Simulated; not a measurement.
A run. Input:

Input:
```yaml
crystal:
  lattice:
    - [1.9119634374, -5.3482113525, 0.0]
    - [1.9119634374, 5.3482113525, 0.0]
    - [0.0, 0.0, 12.6523452612]
  atoms:
    - { symbol: Si, position: [0.7570222043, 0.2429777957, 0.4451029831] }
    - { symbol: Si, position: [0.2429777957, 0.7570222043, 0.5548970169] }
    - { symbol: Si, position: [0.2429777957, 0.7570222043, 0.9451029831] }
    - { symbol: Si, position: [0.7570222043, 0.2429777957, 0.0548970169] }
    - { symbol: Si, position: [0.4287293129, 0.5712706871, 0.6572013829] }
    - { symbol: Si, position: [0.5712706871, 0.4287293129, 0.3427986171] }
    - { symbol: Si, position: [0.5712706871, 0.4287293129, 0.1572013829] }
    - { symbol: Si, position: [0.4287293129, 0.5712706871, 0.8427986171] }
    - { symbol: Si, position: [0.971182244, 0.028817756, 0.4093660192] }
    - { symbol: Si, position: [0.028817756, 0.971182244, 0.5906339808] }
    - { symbol: Si, position: [0.028817756, 0.971182244, 0.9093660192] }
    - { symbol: Si, position: [0.971182244, 0.028817756, 0.0906339808] }
kpoints:
  mp_grid: { grid: [8, 8, 3] }
hamiltonian:
  xc: pbesol
  pseudopotentials: { kind: paw }
scf:
  occupations: { method: fixed }
dielectric: {}
```

Output (shortened):

```
Pseudopotential: Si, paw, valence charge 4
Functional definition: PBEsol
Crystal: 12 atoms, lattice volume = 258.755 Å³
Basis set: ecut = 420 eV, 5069 PW (Γ), exchange–correlation on 80×80×180 points (8 copies of the dense FFT grid, shifted against one another)
Bands: 36, of which v1, the nominal top of the filled ones, is band 24 counted from 1 (23 counted from 0)
Symmetry: 8 space group operations
k-points: 98 of 192 (irreducible under 1 space group operation, time reversal used)
SCF iter   1: F=—  HF=-7456.794483 eV  |F-HF|=—  |Δ(HF+E_count)|=         —  Δρ=2.29e-3  dr2=1.55e-2  ethr=1.77e-3  ⟨swp⟩=5.4  Hψ=15408  notcnv=0  defer=903
preconditioner: auto → Resta (q_TF=auto, 2.060 Å⁻¹)
SCF iter   2: F=—  HF=-7456.794394 eV  |F-HF|=—  |Δ(HF+E_count)|=   8.99e-5  Δρ=1.24e-3  dr2=4.57e-3  ethr=3.22e-5  ⟨swp⟩=2.8  Hψ=6359  notcnv=0  defer=980
SCF iter   3: F=—  HF=-7456.794817 eV  |F-HF|=—  |Δ(HF+E_count)|=   4.24e-4  Δρ=1.37e-4  dr2=7.75e-5  ethr=9.52e-6  ⟨swp⟩=3.1  Hψ=5286  notcnv=0  defer=980
SCF iter   4: F=—  HF=-7456.794918 eV  |F-HF|=—  |Δ(HF+E_count)|=   1.01e-4  Δρ=4.27e-5  dr2=9.87e-6  ethr=1.61e-7  ⟨swp⟩=2.0  Hψ=5096  notcnv=0  defer=950
SCF iter   5: F=—  HF=-7456.794942 eV  |F-HF|=—  |Δ(HF+E_count)|=   2.36e-5  Δρ=1.61e-5  dr2=1.65e-6  ethr=2.06e-8  ⟨swp⟩=2.0  Hψ=5004  notcnv=0  defer=765
SCF iter   6: F=—  HF=-7456.794896 eV  |F-HF|=—  |Δ(HF+E_count)|=   4.61e-5  Δρ=5.27e-6  dr2=3.12e-7  ethr=3.44e-9  ⟨swp⟩=2.0  Hψ=5290  notcnv=0  defer=652
SCF iter   7: F=—  HF=-7456.794896 eV  |F-HF|=—  |Δ(HF+E_count)|=   4.55e-7  Δρ=1.51e-6  dr2=9.58e-9  ethr=6.50e-10  ⟨swp⟩=2.0  Hψ=5264  notcnv=0  defer=654
SCF iter   8: F=—  HF=-7456.794896 eV  |F-HF|=—  |Δ(HF+E_count)|=   1.86e-8  Δρ=4.36e-7  dr2=7.30e-10  ethr=2.00e-11  ⟨swp⟩=2.1  Hψ=5290  notcnv=0  defer=654
SCF iter   9: F=-7456.794896 eV  HF=-7456.794896 eV  |F-HF|=4.18e-11  |Δ(HF+E_count)|=  8.88e-10  Δρ=6.92e-8  dr2=2.50e-11  ethr=1.00e-12  ⟨swp⟩=13.3  Hψ=19784  notcnv=0
SCF 1 converged in 9 iterations: F = -7456.794896 eV  dr2 = 2.50e-11
NSCF: frozen V_eff on 6 k-points
DFPT response loops at Γ: preconditioner auto → Resta (q_TF=auto, 2.060 Å⁻¹)  ε∞=12.3 (no band partly filled) …
── the response to a field inside a basis, on 14×14×4 k-points: an SCF that follows is theirs, and a resumed run solves both again ──
Crystal: 12 atoms, lattice volume = 258.755 Å³
Bands: 25, of which v1, the nominal top of the filled ones, is band 24 counted from 1 (23 counted from 0)
k-points: 112 of 784
SCF iter   1: F=—  HF=-7456.680923 eV  |F-HF|=—  |Δ(HF+E_count)|=         —  Δρ=2.75e-4  dr2=1.15e-4  ethr=1.00e-1
preconditioner: auto → Resta (q_TF=auto, 2.060 Å⁻¹)
SCF iter   2: F=—  HF=-7456.680894 eV  |F-HF|=—  |Δ(HF+E_count)|=   2.87e-5  Δρ=1.57e-4  dr2=3.89e-5  ethr=2.40e-7
SCF iter   3: F=—  HF=-7456.680886 eV  |F-HF|=—  |Δ(HF+E_count)|=   8.13e-6  Δρ=1.05e-5  dr2=5.32e-7  ethr=8.10e-8
SCF iter   4: F=-7456.680886 eV  HF=-7456.680886 eV  |F-HF|=8.86e-8  |Δ(HF+E_count)|=   2.16e-7  Δρ=2.74e-6  dr2=6.29e-8  ethr=1.11e-9
SCF 1 converged in 4 iterations: F = -7456.680886 eV  dr2 = 6.29e-8
DFPT response loops at Γ: preconditioner auto → Resta (q_TF=auto, 2.060 Å⁻¹)  ε∞=11.9 (no band partly filled) …
SCF converged after 9 iterations
Free energy (F): -7456.794896 eV
Harris-Foulkes:  -7456.794896 eV  (|F-HF|=4.18e-11)
Internal energy: -7456.794896 eV  (E = F + TS)
E sigma→0 (E₀):  -7456.794896 eV
Fermi energy:    5.503776 eV
--- Per-component energies (eV) ---
  E_band       = 17.330815
  E_kinetic    = 482.843231
  E_local      = -540.757076  (includes V_loc(G=0)·N_el)
  E_nonlocal   = 312.396261
  E_hartree    = 176.696684
  E_xc         = -655.669544
  E_vxc        = -561.253549  (∫ρ·V_xc dr)
  E_paw        = -5987.001472  (= ΣΔE_a)
  E_vpaw       = -29.291477  (= ΣTr[D̂ρ^β])
  E_aug_tail   = 0.000072  (compensation charges beyond the density's cutoff)
  E_ewald      = -1245.681782
  E_core_change = 0.378728  (= ΣΔE_core)
  E_smearing   =  0.000000  (= −TS)
  E_closure    = 0.000000  (closes the sum)
  Σ components = -7456.794896   (vs F -7456.794896, Δ=0.00e0)
  [band-id]    e_kinetic+e_local+e_nonlocal+2·e_hartree+e_vxc+e_vpaw+e_augmentation_tail = 17.330831   (vs E_band 17.330815, Δ=1.67e-5)
--- Band table (eV; the first three rows and the last of 98) ---
  k-point 0: bands = ["-6.6479", "-6.3138", "-5.0740", "-3.7425", "-3.2142", "-2.4178", "-1.4335", "-0.9715", "-0.6606", "0.3978", "0.5040", "1.1333", "1.6551", "1.8282", "2.9510", "3.1808", "3.6397", "3.7210", "3.8402", "3.9150", "4.2023", "4.5147", …
  k-point 1: bands = ["-6.5840", "-6.4236", "-4.8169", "-4.2408", "-2.8176", "-2.5087", "-1.2361", "-0.9960", "-0.6184", "-0.1802", "0.6383", "0.9303", "2.0088", "2.0935", "3.0687", "3.2488", "3.4382", "3.7982", "3.8300", "3.9184", "4.1639", "4.4178", …
  k-point 2: bands = ["-6.4917", "-6.1567", "-4.9403", "-3.6077", "-3.1445", "-2.4285", "-1.6349", "-0.7003", "-0.4308", "0.1645", "0.2796", "1.1021", "1.5296", "1.8740", "2.4309", "2.9344", "3.0599", "3.0617", "3.5184", "3.5186", "3.8448", "4.0111", …
  k-point 97: bands = ["-5.7271", "-5.5257", "-5.1516", "-5.1025", "-4.1929", "-3.6250", "-2.2091", "-1.7494", "0.0092", "0.6020", "1.7921", "2.3059", "2.5755", "2.7154", "3.6048", "3.6353", "3.8314", "4.0146", "4.3029", "4.3398", "4.3801", "4.4250", …
--- Dielectric response (ions clamped): 3 representative field directions + reference, inside a basis on a mesh of 784 k-points (Σ response iterations 12) ---
  ε∞ (high-frequency dielectric tensor):
       13.057329     0.000000     0.000000
        0.000000    14.899856     0.000000
        0.000000     0.000000    11.453656
  Born effective charges Z* (e; rows j = field, columns β = displacement):
    site 0:
        -0.07615    0.00000    0.00000
         0.00000    0.17945   -0.13750
         0.00000   -0.14222   -0.41526
    site 1:
        -0.07615    0.00000    0.00000
         0.00000    0.17945   -0.13750
         0.00000   -0.14222   -0.41526
    site 2:
        -0.07615    0.00000    0.00000
         0.00000    0.17945    0.13750
         0.00000    0.14222   -0.41526
    site 3:
        -0.07615    0.00000    0.00000
         0.00000    0.17945    0.13750
         0.00000    0.14222   -0.41526
    site 4:
        -0.07565    0.00000    0.00000
         0.00000   -0.33475   -0.12836
         0.00000   -0.03002    0.89186
    site 5:
        -0.07565    0.00000    0.00000
         0.00000   -0.33475   -0.12836
         0.00000   -0.03002    0.89186
    site 6:
        -0.07565    0.00000    0.00000
         0.00000   -0.33475    0.12836
         0.00000    0.03002    0.89186
    site 7:
        -0.07565    0.00000    0.00000
         0.00000   -0.33475    0.12836
         0.00000    0.03002    0.89186
    site 8:
         0.15180    0.00000    0.00000
         0.00000    0.15530    0.23179
         0.00000    0.18449   -0.47660
    site 9:
         0.15180    0.00000    0.00000
         0.00000    0.15530    0.23179
         0.00000    0.18449   -0.47660
    site 10:
         0.15180    0.00000    0.00000
         0.00000    0.15530   -0.23179
         0.00000   -0.18449   -0.47660
    site 11:
         0.15180    0.00000    0.00000
         0.00000    0.15530   -0.23179
         0.00000   -0.18449   -0.47660
  Z* charge neutrality: 5.095e-2 e pre-enforcement
  solved inside a basis spanned on kpoints, on 14×14×4 k-points, its susceptibility summed on 16×16×6: ε∞ is read to err by 7.1e-2, Z* by 1.8e-2 e (field_mesh …
```

Cost: roughly 9 core-minutes on shared cores.

Space group Cmcm. The first step of the workflow began from a Materials Project structure, measured or hypothetical; the Crystallography Open Database copy checked does not list it. It is not the phase usual at ambient conditions (space group No. 227). The cell was relaxed with PBEsol under the symmetry of its start; whether a distortion lowers the energy is not shown.

Potentials: the later of the program's two PAW sets.

The program is a plane-wave DFT code.
